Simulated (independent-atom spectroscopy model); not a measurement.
Simulated for a thin foil from relativistic binary-encounter-Bethe cross sections with tabulated yields, Coster-Kronig feeding and branching; no absorption or detector response. Only a fixed set of main lines is modelled (Kα, Kβ; from Sc Lℓ, Lη, Lα, Lβ1-4,6,15, Lγ1-3; from Gd Mα and Mβ, which are rough), and Siegbahn partners within 80 eV are merged at their weighted mean. Lines under 0.5 % are left out. Conditions: 100 keV beam, spectrum up to 10 keV.

Question: Every element of the compound shows at least one peak. Which elements are present, and in what ratio?

```tsv
energy (keV)	relative intensity
0.811	6.2
0.831	1.5
0.929	100.0
0.949	25.7
1.022	5.0
3.188	1.2
3.604	33.2
3.844	14.5
3.915	5.5
4.101	4.2
4.349	1.9
4.600	1.1
8.041	82.9
8.905	11.1
```

In this model the signal per atom, relative to the largest, is 1.00 for the peak at 0.929, 0.997 for the peak at 3.604.

Answer: Cu₃Sb. Assignments: 0.811 Cu Lℓ, 0.831 Cu Lη, 0.929 Cu Lα1,2, 0.949 Cu Lβ1, 1.022 Cu Lβ3,4, 3.188 Sb Lℓ, 3.604 Sb Lα1,2, 3.844 Sb Lβ1, 3.915 Sb Lβ3,4, 4.101 Sb Lβ2,15, 4.349 Sb Lγ1, 4.600 Sb Lγ2,3, 8.041 Cu Kα1,2, 8.905 Cu Kβ1,3. Intensity over signal per atom gives Cu 100.0/1.00 ≈ 100, Sb 33.2/0.997 ≈ 33, in the ratio 3 : 1.
